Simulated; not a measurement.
A starting guess for CoGe2:

```
CELL_PARAMETERS angstrom
      0.00000     4.07905     4.21888
      2.36836     0.00000     4.21888
      2.36836     4.07905     0.00000
ATOMIC_POSITIONS crystal
  Ge 0.66350 0.33650 0.66350
  Ge 0.33650 0.66350 0.33650
  Ge 0.58650 0.91350 0.58650
  Ge 0.91350 0.58650 0.91350
  Co 0.00000 0.00000 0.00000
  Co 0.25000 0.25000 0.25000
```
Starting moments (μB, in the order of the atoms Ge Ge Ge Ge Co Co): 0.0 0.0 0.0 0.0 3.0 3.0.

### Question
What pressure and largest force component does DFT-PBE with PAW potentials find here?

### Answer
9.3 GPa and 0.76 eV/Å.

### Question
Cell and atoms are relaxed under the start's symmetry. What changes?

### Answer
The volume grows by 5.7 % and the energy changes by -94 meV/atom; space group Fddd. Structure at the end of this first relaxation, on a coarse k-mesh:
```
CELL_PARAMETERS angstrom
      0.00000     3.97595     4.76846
      2.27251     0.00000     4.76846
      2.27251     3.97595     0.00000
ATOMIC_POSITIONS crystal
  Ge 0.67005 0.32995 0.67005
  Ge 0.32995 0.67005 0.32995
  Ge 0.57995 0.92005 0.57995
  Ge 0.92005 0.57995 0.92005
  Co 0.00000 0.00000 0.00000
  Co 0.25000 0.25000 0.25000
```

A made-up cell: these elements were put on the sites of a structure type; neither database checked (COD, Materials Project) lists it. Whether it is the stable phase at ambient conditions was not checked. Symmetry was held in the PBE relaxation; its stability against distortions is not shown here. The workflow began spin-polarised and lost its moments.

Potentials: the later of the program's two PAW sets.
